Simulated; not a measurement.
In PBEsol in a plane-wave PAW code, CoNiN2 in the trigonal phase (R-3m; Co on 3b, Ni on 3a, N on 6c) relaxes to a = 2.688 Å, c = 17.126 Å. Co has 6 nearest neighbours from 1.89 Å (octahedral); Ni has 2 nearest neighbours from 1.78 Å (linear). Its formation energy from the elements is 33 kJ/mol-atom, with no fitted shifts.

Electronic character: metallic (no gap). The magnetic state found is non-magnetic (starting moments vanished).

The bulk modulus is 228 GPa.

The start of the workflow was typed in or built on a structure type; neither database checked (COD, Materials Project) lists it. Its standing as an ambient phase is unchecked. The cell was relaxed with PBEsol under the symmetry of its start; its stability against distortions is not shown here. The workflow began spin-polarised and lost its moments. Its formation energy is positive at this level, so the cell may be metastable or incomplete. The references are the lowest solids computed at this level, not always the standard phases (solids in place of the gases).

Potentials: the earlier of the program's two PAW sets. The files were generated under PBE; for other functionals the program regenerates the frozen cores, and for LDA and PBEsol the local potential too.
